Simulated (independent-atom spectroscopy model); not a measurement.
X-ray reflectivity of Cu / Al₂O₃

Model calculation of the specular X-ray reflectivity by Parratt recursion with Névot-Croce roughness and Henke factors; no beam divergence or background; θ is the grazing angle of incidence, not 2θ. Photon energy 8047.8 eV; layers from the top.

| layer | density (g/cm³) | thickness (nm) | roughness of its top (nm) |
| --- | --- | --- | --- |
| Cu | 7.97 | 5.8 | 0.4 |
| Al₂O₃ | 3.95 | substrate | 0.34 |

(θ (°), log₁₀ R): (0.100, -0.01), (0.150, -0.01), (0.200, -0.01), (0.250, -0.02), (0.300, -0.18), (0.350, -0.42), (0.400, -0.63), (0.450, -0.84), (0.500, -1.06), (0.550, -1.30), (0.600, -1.55), (0.650, -1.84), (0.700, -2.15), (0.750, -2.51), (0.800, -2.88), (0.850, -3.14), (0.900, -3.15), (0.950, -3.04), (1.000, -2.96), (1.050, -2.92), (1.100, -2.92), (1.150, -2.96), (1.200, -3.03), (1.250, -3.14), (1.300, -3.28), (1.350, -3.45), (1.400, -3.67), (1.450, -3.93), (1.500, -4.23), (1.550, -4.50), (1.600, -4.56), (1.650, -4.43), (1.700, -4.29), (1.750, -4.19), (1.800, -4.14), (1.850, -4.13), (1.900, -4.15), (1.950, -4.21), (2.000, -4.30), (2.050, -4.43)

The reflectivity stays below one half from 0.35° on. Away from its ends the grid shows 2 minima deeper than 0.02 in log₁₀ R, and log₁₀ R is -4.4 at 2.05°.
